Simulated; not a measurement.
ThSiAu: levels along high-symmetry lines

```xyz
3
Lattice="4.2840 0.0000 0.0000 -2.1420 3.7101 0.0000 0.0000 0.0000 4.2047" Properties=species:S:1:pos:R:3 pbc="T T T"
Th    0.0000    0.0000    0.0000
Si    0.0000    2.4734    2.1024
Au    2.1420    1.2367    2.1024
```

Atom numbers follow the list: Th1, Si2, Au3.

Conventional cell: a = 4.284 Å, b = 4.284 Å, c = 4.205 Å, α = 90.00°, β = 90.00°, γ = 120.00°. Th (atom 1) is surrounded by 6 Si at 3.25 Å and 6 Au at 3.25 Å. Around Si (atom 2) lie 3 Au at 2.47 Å. Au (atom 3) has 3 Si at 2.47 Å as nearest neighbours.

Structure from Materials Project entry mp-9164 (possibly hypothetical), not relaxed further.

No spin–orbit coupling, which matters for the heavy atoms here.

The calculation used DFT, PBEsol, all-electron LAPW, scalar-relativistic.

Settings: a Γ-centred 9×9×8 k mesh, Fermi–Dirac smearing of 0.03 eV, basis error target 1 meV/atom, no spin polarisation.

Points in fractions of the reciprocal vectors of this cell: Γ (0, 0, 0), M (0.5, 0, 0), K (0.333, 0.333, 0), A (0, 0, 0.5), L (0.5, 0, 0.5), H (0.333, 0.333, 0.5). The path joins them by straight lines in the order Γ–M–K–Γ–A–L–H–A–L; legs that retrace an earlier one aren't tabulated. Energies are in eV from the Fermi level.

Question: Metal or insulator at this level of theory?

Answer: No gap opens: metallic or semimetallic.

Question: Tabulate bands 47 to 53, counted from the lowest band of the run, along the path.

Answer: 
| k (1/Å) | point | band 47 | band 48 | band 49 | band 50 | band 51 | band 52 | band 53 |
| --- | --- | --- | --- | --- | --- | --- | --- | --- |
| 0.00 | Γ | -0.77 | -0.58 | -0.58 | -0.47 | 1.14 | 1.87 | 1.87 |
| 0.21 |  | -1.60 | -0.66 | -0.56 | -0.24 | 1.44 | 1.77 | 1.79 |
| 0.42 |  | -2.79 | -0.89 | -0.64 | -0.23 | 1.45 | 1.71 | 1.79 |
| 0.64 |  | -4.09 | -0.91 | -0.89 | -0.28 | 1.46 | 1.59 | 1.79 |
| 0.85 | M | -4.81 | -1.07 | -0.81 | -0.30 | 1.25 | 1.75 | 1.85 |
| 0.97 |  | -4.77 | -1.53 | -0.76 | 0.00 | 1.16 | 1.71 | 1.82 |
| 1.09 |  | -4.65 | -2.34 | -0.59 | 0.42 | 0.89 | 1.60 | 1.73 |
| 1.21 |  | -4.39 | -3.19 | -0.32 | 0.51 | 0.80 | 1.46 | 1.60 |
| 1.34 | K | -4.01 | -3.81 | -0.05 | 0.19 | 1.02 | 1.40 | 1.48 |
| 1.58 |  | -4.02 | -2.63 | -0.63 | 0.60 | 0.97 | 1.26 | 1.82 |
| 1.82 |  | -2.99 | -1.35 | -0.89 | 0.12 | 1.35 | 1.67 | 1.78 |
| 2.07 |  | -1.75 | -0.70 | -0.62 | -0.18 | 1.50 | 1.74 | 1.80 |
| 2.31 | Γ | -0.77 | -0.58 | -0.58 | -0.47 | 1.14 | 1.87 | 1.87 |
| 2.50 |  | -1.28 | -0.49 | -0.49 | -0.35 | 1.17 | 1.81 | 1.81 |
| 2.69 |  | -2.43 | -0.23 | -0.23 | 0.19 | 1.22 | 1.67 | 1.67 |
| 2.87 |  | -3.57 | 0.13 | 0.13 | 0.78 | 1.39 | 1.56 | 1.56 |
| 3.06 | A | -4.35 | 0.33 | 0.33 | 0.94 | 1.54 | 1.54 | 1.62 |
| 3.27 |  | -3.93 | -0.84 | -0.28 | 0.45 | 1.59 | 1.79 | 1.82 |
| 3.48 |  | -2.83 | -2.44 | -1.29 | -0.26 | 1.60 | 1.84 | 1.99 |
| 3.70 |  | -3.57 | -2.15 | -1.88 | -0.47 | 1.62 | 1.88 | 2.07 |
| 3.91 | L | -3.91 | -2.51 | -1.71 | -0.12 | 1.62 | 1.89 | 2.09 |
| 4.03 |  | -4.03 | -2.33 | -1.67 | -0.17 | 1.62 | 1.88 | 2.04 |
| 4.15 |  | -4.21 | -1.99 | -1.56 | -0.25 | 1.62 | 1.83 | 1.94 |
| 4.27 |  | -4.32 | -1.76 | -1.48 | -0.25 | 1.62 | 1.76 | 1.89 |
| 4.40 | H | -4.35 | -1.70 | -1.46 | -0.20 | 1.61 | 1.72 | 1.89 |
| 4.64 |  | -4.20 | -1.67 | -1.50 | -0.60 | 1.63 | 1.81 | 1.86 |
| 4.89 |  | -3.06 | -2.45 | -1.23 | -0.48 | 1.61 | 1.74 | 1.87 |
| 5.13 |  | -3.78 | -1.14 | -0.36 | 0.33 | 1.58 | 1.73 | 1.82 |
| 5.37 | A | -4.35 | 0.33 | 0.33 | 0.94 | 1.54 | 1.54 | 1.62 |

A run of the calculation behind this (3 atoms in its input) took 2.8 min of wall time on one thread (processor not recorded). The program was a development build.
